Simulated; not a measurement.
PtSeS:
```yaml
crystal:
  lattice:
    - [3.65336, 0.00000, 0.00000]
    - [-1.82668, 3.16390, 0.00000]
    - [0.00000, 0.00000, 4.62257]
  atoms:
    - { symbol: Pt, position: [0.33333, 0.66667, 0.00963] }
    - { symbol: Se, position: [0.00000, 0.00000, 0.73024] }
    - { symbol: S, position: [0.66667, 0.33333, 0.26013] }
```

Relaxed with LDA. Special points in fractions of this cell's reciprocal vectors: Γ (0.000, 0.000, 0.000); M (0.500, 0.000, 0.000); K (0.333, 0.333, 0.000); A (0.000, 0.000, 0.500); L (0.500, 0.000, 0.500); H (0.333, 0.333, 0.500).

List the band energies nearest the Fermi level at these points for plane-wave PAW LDA.

In eV from the Fermi level; about four levels below and three above (degenerate sets whole), none deeper than 8.9 eV; points with the same levels are listed once.

```csv
k,below,above
Γ,-4.14 -4.14 -2.52 -1.30 -1.30,0.56 1.07 1.07
M,-4.04 -3.55 -3.44 -3.01,0.60 2.55 5.19
K,-3.99 -2.44 -1.92 -1.78,0.01 0.12 4.09
A,-3.20 -2.01 -2.01 -1.61,2.44 2.44 5.09
L,-3.61 -3.61 -3.25 -2.92 -1.27,0.62 1.59 4.68
H,-4.47 -3.70 -2.67 -2.52,2.07 2.56 6.43
```

Space group P3m1. The first step of the workflow began from a Materials Project structure, measured or hypothetical; the Crystallography Open Database copy checked does not list it. With Se and S taken as one species the cell has the higher symmetry P-3m1, so it may be an ordered model of a mixed-site phase. Whether it is the stable phase at ambient conditions was not checked. The cell was relaxed with LDA under the symmetry of its start; its stability against distortions is not shown here. No spin polarisation was allowed. A crystal of weakly bound layers computed without a dispersion correction: the cell and the soft elastic constants depend strongly on that. Spin–orbit coupling is left out wherever it is not named.

Potentials: the later of the program's two PAW sets.
